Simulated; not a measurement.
Gd3Y: relax at fixed volume, r2SCAN + D3(BJ)-ATM +U (Gd: 4.0 eV), antiparallel start (computed with an electronic-structure code, plane waves, PAW)

Space group P4/mmm (No. 123). a = 5.131 Å, b = 5.131 Å, c = 5.205 Å, α = 90.00°, β = 90.00°, γ = 90.00°
| atom | site | symmetry | x | y | z |
| --- | --- | --- | --- | --- | --- |
| Gd | 2e | mmm. | 0.0000 | 0.5000 | 0.5000 |
| Gd | 1c | 4/mmm | 0.5000 | 0.5000 | 0.0000 |
| Y | 1a | 4/mmm | 0.0000 | 0.0000 | 0.0000 |

Launched as:

```bash
dft run input.yaml --threads 4 --pin off --max-ram 6144MiB --backend cpu --events-out ev --progress --plain --runs-dir out
```

The input:

```yaml
crystal:
  lattice:
    - [5.1310583598, 0.0, 0.0]
    - [0.0, 5.1310583598, 0.0]
    - [0.0, 0.0, 5.2045178641]
  atoms:
    - { symbol: Gd, position: [0.0, 0.5, 0.5], spin: 8.25 }
    - { symbol: Gd, position: [0.5, 0.0, 0.5], spin: 8.25 }
    - { symbol: Gd, position: [0.5, 0.5, 0.0], spin: -8.22 }
    - { symbol: "Y", position: [0.0, 0.0, 0.0] }
basis:
  ecutwfc: 500
  ecutrho_ratio: 4
kpoints:
  mp_grid: { grid: [6, 6, 6] }
hamiltonian:
  xc: r2scan
  dispersion: d3bjatm
  hubbard:
    sites:
      - { species: Gd, l: f, u_eff: 4.0, starting_ns: start.occupation_matrices }
    ns_hold: { iters: 6 }
scf:
  occupations: { method: gaussian, width: 0.05 }
  lower_state_search: "off"
output:
  forces: true
  stress: true
  eigenvalues: true
  populations: true
magnetization:
  spin_polarized: true
relax:
  f_tol: 0.01
  max_steps: 40
  cell: { stress_tol: 0.1, fix: [volume] }
```

The occupation-matrix file comes from the run at the neighbouring volume.

Output (shortened):

```
Gd: projections on atomic orbitals take those of the free atom [Kr 4d10] 4f7 5s2 5p6 5d1 6s2, of charge +0.00 (hamiltonian.pseudopotentials.projection_atoms); the dataset's partial waves leave at most 2.5e-4 of an orbital's norm unspanned inside its sphere
Y: projections on atomic orbitals take those of the free atom [Ar 3d10] 4s2 4p6 4d1 5s2, of charge +0.00 (hamiltonian.pseudopotentials.projection_atoms); the dataset's partial waves leave at most 3.7e-6 of an orbital's norm unspanned inside its sphere
hamiltonian.hubbard.sites[].starting_ns: atoms 0, 1, 2 take their starting occupation matrices from start.occupation_matrices, whose run converged (SHA-256 )
Engine: dft, aarch64-unknown-linux-gnu
Crystal: 4 atoms, lattice volume = 137.023 Å³
[…]
  site 1 (l=f) ↑: largest change of an orbital's occupation 0.0000; electrons 6.9956 specified, 6.9955 found; spectral distance 0.0000
  site 0 (l=f) ↑: largest change of an orbital's occupation 0.0000; electrons 6.9956 specified, 6.9955 found; spectral distance 0.0000
--- Forces (eV/Å), atoms counted from 1 ---
  atom   1  Gd     0.00000000    -0.00000000     0.00000000
  atom   2  Gd     0.00000000    -0.00000000     0.00000000
  atom   3  Gd    -0.00000000    -0.00000000     0.00000000
  atom   4  Y     -0.00000000    -0.00000000     0.00000000
--- Stress (GPa, compression-positive) ---
       -1.678864       0.000000       0.000000
        0.000000      -1.678864       0.000000
        0.000000       0.000000      -1.724601
  P = ⅓ Tr σ = -1.6941 GPa (-16.941 kbar)
--- Relaxed structure (1 steps of the walk, 1 accepted, 1 SCFs on fresh bases) ---
  F+E_penalty+E_count = -31898.51726397 eV   max|allowed force component| = 3.471e-29 eV/Å   (the final SCF, on the basis selected at the relaxed cell)
  cell:  # Å, volume = 137.0233 Å³
    - [5.1310583598, 0.0, 0.0]
    - [0.0, 5.1310583598, 0.0]
    - [0.0, 0.0, 5.2045178641]
  atoms:
    - { symbol: Gd, position: [0.0, 0.5, 0.5] }
    - { symbol: Gd, position: [0.5, 0.0, 0.5] }
    - { symbol: Gd, position: [0.5, 0.5, 0.0] }
    - { symbol: Y, position: [0.0, 0.0, 0.0] }
--- Löwdin populations: 4 sites ---
  site symbol       q [e]    m [muB]
     0     Gd     18.0085     7.7565
     1     Gd     18.0085     7.7565
     2     Gd     18.0228    -7.7062
     3      Y     10.7366     0.0602
  spilling = 0.003439 (of n_electrons = 65.000000)
```

In short: gap on the mesh zero (metallic on this mesh); pressure -1.7 GPa; largest spin moment of an atom 7.49 μB, counted in the atom's sphere (Löwdin populations divide the density otherwise); dispersion energy -0.668 eV a cell; the cell vectors change by under 0.002 Å; this cell is a step in a search for zero pressure at this level, not its equilibrium.

Time: 72 s on 4 threads of Arm Neoverse V2 (shared host), peak memory 1.4 GiB.

Caveats: filled bands differ between k-points; not tested for a lower state; one pattern of opposed moments was run, and the real order may differ; spin–orbit coupling is left out; state of the open shells carried from another run; the cell typed comes from this study's own search for zero pressure; the structure was taken from the Materials Project database, whose cells are computed, and wasn't matched to a measured crystal.
